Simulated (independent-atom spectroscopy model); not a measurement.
X-ray reflectivity of Si₃N₄ / CaF₂ / TiSi₂ / C / Si

Model calculation of the specular X-ray reflectivity by Parratt recursion with Névot-Croce roughness and Henke factors; no beam divergence or background; θ is the grazing angle of incidence, not 2θ. Photon energy 8047.8 eV; layers from the top.

```
layer  density (g/cm³)  thickness (nm)  roughness of its top (nm)
Si₃N₄             2.79            2.43                       0.81
 CaF₂              2.9            1.91                       0.49
TiSi₂             3.96            20.6                       0.61
    C             1.89            11.3                       0.58
   Si             2.33       substrate                       0.94
```

```csv
θ (°),log₁₀ R
0.08,-0.01
0.11,-0.01
0.14,-0.02
0.17,-0.02
0.2,-0.03
0.23,-0.06
0.26,-0.10
0.29,-0.26
0.32,-1.01
0.35,-1.70
0.38,-1.36
0.41,-1.65
0.44,-2.37
0.47,-3.78
0.5,-2.51
0.53,-2.32
0.56,-2.57
0.59,-3.46
0.62,-3.24
0.65,-2.77
0.68,-2.80
0.71,-3.23
0.74,-4.57
0.77,-3.79
0.8,-3.28
0.83,-3.15
0.86,-3.23
0.89,-3.60
0.92,-4.59
0.95,-4.00
0.98,-3.50
1.01,-3.42
1.04,-3.62
1.07,-4.17
1.1,-5.13
1.13,-4.36
1.16,-4.04
1.19,-4.01
1.22,-4.17
1.25,-4.59
1.28,-5.89
1.31,-5.22
1.34,-4.65
1.37,-4.56
1.4,-4.75
1.43,-5.19
1.46,-5.63
1.49,-5.41
1.52,-5.27
1.55,-5.38
```

The reflectivity stays below one half from 0.32° on. Away from its ends the grid shows 8 minima deeper than 0.02 in log₁₀ R, and log₁₀ R is -5.4 at 1.55°.
